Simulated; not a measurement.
HfZr4Ge3: a first pass over candidate cells

All numbers below come from an electronic-structure code, DFT PBE, scalar-relativistic, plane waves, PAW. The screen uses 420 eV, coarse Γ-centred meshes (up to 0.6 Å⁻¹ on the start cell), Gaussian smearing of 0.2 eV, tolerances of 0.08 eV/Å and 0.8 GPa and 16 steps at most, with the symmetry of each start kept. No spin polarisation. Energies are free energies per atom, good to about 0.1 eV/atom between metallic cells, end volumes are rough, and groups of ends are read at 0.1 Å.

The candidates are structure types from databases with the species swapped, cells proposed by chemical analogy and random cells on Wyckoff sites, with guessed sizes.

| # | made from | sites | V start (Å³/atom) |
| --- | --- | --- | --- |
| 1 | ZnCd3S4 cell (P-43m) | Zr 4e; Hf 1a; Ge 3c | 19.1 |
| 2 | Mn4Te3Se cell (P-6m2) | Zr 2g, 2g; Hf 1e; Ge 1f, 2h | 17.4 |
| 3 | BaMg4Si3 cell (P4/mmm) | Zr 4i; Hf 1a; Ge 1b, 2h | 22.0 |
| 4 | Ca3CdO4 cell (P4/mmm) | Zr 2g, 1c, 1d; Hf 1a; Ge 2h, 1b | 15.0 |
| 5 | random sites (Pm-3m) | Zr 3c, 1b; Hf 1a; Ge 3d | 19.6 |
| 6 | proposed by analogy (P-31m) | Zr 6k, 2d; Hf 2c; Ge 6k | 17.3 |
| 7 | proposed by analogy (P6_322) | Zr 6g, 2d; Hf 2c; Ge 6g | 17.3 |
| 8 | AlCr3B4 cell (Pmmm) | Zr 2r, 2t; Hf 1h; Ge 2q, 1b | 15.3 |
| 9 | random sites (Pm-3m) | Zr 3d, 1a; Hf 1b; Ge 3c | 18.6 |
| 10 | proposed by analogy (I4/mcm) | Zr 16k; Hf 4b; Ge 4a, 8h | 17.3 |
| 11 | proposed by analogy (P-6c2) | Zr 6k, 2c; Hf 2a; Ge 6k | 17.3 |
| 12 | VCu3Se4 cell (P-43m) | Zr 4e; Hf 1b; Ge 3c | 18.9 |
| 13 | proposed by analogy (I4/mcm) | Zr 16l; Hf 4c; Ge 8h, 4a | 17.3 |
| 14 | NbCu3S4 cell (P-43m) | Zr 4e; Hf 1a; Ge 3d | 20.3 |
| 15 | random sites (R-3m) | Zr 9e, 3a; Hf 3b; Ge 9d | 22.2 |
| 16 | CsZn4P3 cell (P4/mmm) | Zr 4i; Hf 1b; Ge 2h, 1a | 18.2 |
| 17 | random sites (F-43m) | Zr 16e; Hf 4c; Ge 4d, 4b, 4a | 17.8 |

Problem. What does the screen give?

Solution. The lowest end has space group P-31m (No. 162) and 19.9 Å³/atom; only candidate 6 reaches it. The lowest start before relaxing, candidate 7, ends close behind. 4 other ends lie within 0.1 eV/atom of it, so the top isn't resolved yet.

| # | E start (eV/atom) | E end (eV/atom) | end group | V end (Å³/atom) | finished | same end as |
| --- | --- | --- | --- | --- | --- | --- |
| 6 | 0.17 | 0.00 | P-31m | 19.9 | yes | - |
| 7 | 0.17 | 0.00 | P6_322 | 19.8 | yes | - |
| 11 | 0.17 | 0.00 | P-6c2 | 19.8 | yes | - |
| 10 | 0.19 | 0.03 | I4/mcm | 19.6 | yes | - |
| 13 | 0.27 | 0.04 | I4/mcm | 19.8 | yes | - |
| 3 | 0.53 | 0.43 | P4/mmm | 21.4 | yes | - |
| 16 | 2.58 | 0.43 | P4/mmm | 21.4 | yes | 3 |
| 2 | 1.56 | 0.44 | P-6m2 | 20.6 | stopped early | - |
| 15 | 0.52 | 0.46 | R-3m | 20.0 | yes | - |
| 4 | 1.73 | 0.56 | P4/mmm | 21.7 | yes | - |
| 8 | 3.04 | 0.60 | Pmmm | 21.3 | stopped early | - |
| 5 | 0.77 | 0.68 | Pm-3m | 22.0 | yes | - |
| 9 | 0.87 | 0.68 | Pm-3m | 21.9 | yes | 5 |
| 12 | 3.43 | 0.82 | P-43m | 23.3 | yes | - |
| 14 | 2.98 | 0.82 | P-43m | 23.3 | yes | 12 |
| 1 | 2.96 | 1.56 | P-43m | 30.8 | yes | - |
| 17 | 9.23 | 2.89 | F-43m | 42.1 | yes | - |

Energies count from the lowest end; groups are read at 0.1 Å. Cells stopped early, at the step cap or the time limit, are upper bounds. Ends are matched loosely, so a merged end can be a slightly distorted copy, and ends listed apart can be strained forms of one structure.

These runs have no spin–orbit coupling, which can matter for Hf. The runs shown took about 24 CPU minutes on Intel(R) Xeon(R) Platinum 8488C (Sapphire Rapids), a shared host. Some candidate types were left out of the draw beforehand, so a known form may be missing.
